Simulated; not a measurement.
## Convergence of Mn3Al with the smearing width on a coarse mesh

Computed with DFT PBEsol, scalar-relativistic, plane waves, PAW.

```
CELL_PARAMETERS angstrom
0.00000 2.85803 2.85803
2.85803 0.00000 2.85803
2.85803 2.85803 0.00000
ATOMIC_POSITIONS crystal
Mn 0.75000 0.75000 0.75000
Mn 0.25000 0.25000 0.25000
Mn 0.00000 0.00000 0.00000
Al 0.50000 0.50000 0.50000
```

| Item | Value |
| --- | --- |
| plane-wave cutoff | 420 eV |
| Γ-centred k-mesh | 6×6×6 |
| list of starting moments (μB, in atom order) | -1.26 -1.26 2.54 0 |
| check for lower electronic states after the SCF | on |

The atoms stay fixed while the smearing width on a coarse mesh is varied. ΔE is the energy extrapolated to zero smearing, less that of the reference run (12×12×12 Γ-centred mesh, Gaussian smearing 0.1 eV). The cell isn't necessarily relaxed at this level. Pressure is positive in compression.

```
rule, width (eV)  ΔE (meV/atom)  ΔF, free energy (meV/atom) P (GPa) cell moment (μB)
   Gaussian 0.01           1.18                        4.46    -2.34              0.00
   Gaussian 0.05           0.81                        2.80    -2.38              0.00
    Gaussian 0.1          -0.22                       -0.36    -2.49              0.01
    Gaussian 0.2          -1.57                       -9.14    -2.65              0.01
    Gaussian 0.4          -2.00                       -41.2    -3.23              0.06
```


Cost: 5 runs of about 1.3 core-minutes in all, on AMD EPYC (Zen 3) (shared hosts).